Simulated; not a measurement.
Data:

```
CoSi2
1.0
    4.00488     0.00000     0.00000
   -2.00244     3.46833     0.00000
    0.00000     0.00000     4.17967
Co Si
1 2
Direct
  0.00000   0.00000   0.00000
  0.33333   0.66667   0.50000
  0.66667   0.33333   0.50000
```

### Question
Find the space group, the conventional cell and the occupied Wyckoff positions.

### Answer
Hexagonal, point group 6/mmm, Pearson symbol hP3; the primitive cell holds 3 atoms. Sites, in one of the equivalent choices of origin:

Space group P6/mmm (No. 191); a = b = 4.005 Å, c = 4.180 Å, α = β = 90.00°, γ = 120.00°

```json
[
 {"atom": "Co", "site": "1a", "symmetry": "6/mmm", "x": "0.0000", "y": "0.0000", "z": "0.0000"},
 {"atom": "Si", "site": "2d", "symmetry": "-6m2", "x": "0.3333", "y": "0.6667", "z": "0.5000"}
]
```

Relaxed structure: r2SCAN+D4, magnetic, in a state not proven the lowest. The cell is a decorated prototype, which may or may not be a known phase. (spglib and pymatgen; tolerance 0.01 Å.)
